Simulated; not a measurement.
Values for one crystal, relaxed and computed with DFT-PBEsol with PAW potentials; other levels are named.

| Quantity | Result |
|---|---|
| Volume per atom | 13.64 Å³ |
| Band gap | 3.36 eV (indirect) |
| Smallest direct gap on the standard path | 3.41 eV |
| Mechanical stability | stable (all eigenvalues of C positive) |
| Largest static χ(2) component | 4.7 pm/V |
| Poisson's ratio | 0.23 |
| Electron effective mass | 0.37, 0.42, 0.42 mₑ (principal values) |

Task: Which of these materials gives this?
A. GeO2, P3_121 (Ge on 3a, O on 6c)
B. KNbO3, cubic perovskite
C. KNbO3, P4mm (Nb on 1b, K on 1a, O on 1b, O on 2c)
D. MgGa2O4, spinel

Result: A, GeO2, P3_121 (Ge on 3a, O on 6c)

Symmetry was held in the PBEsol relaxation; of distortions, only those at the zone centre were tested. Scalar-relativistic: spin–orbit coupling is off unless named, which matters more the heavier the elements.

Potentials: the later of the program's two PAW sets.
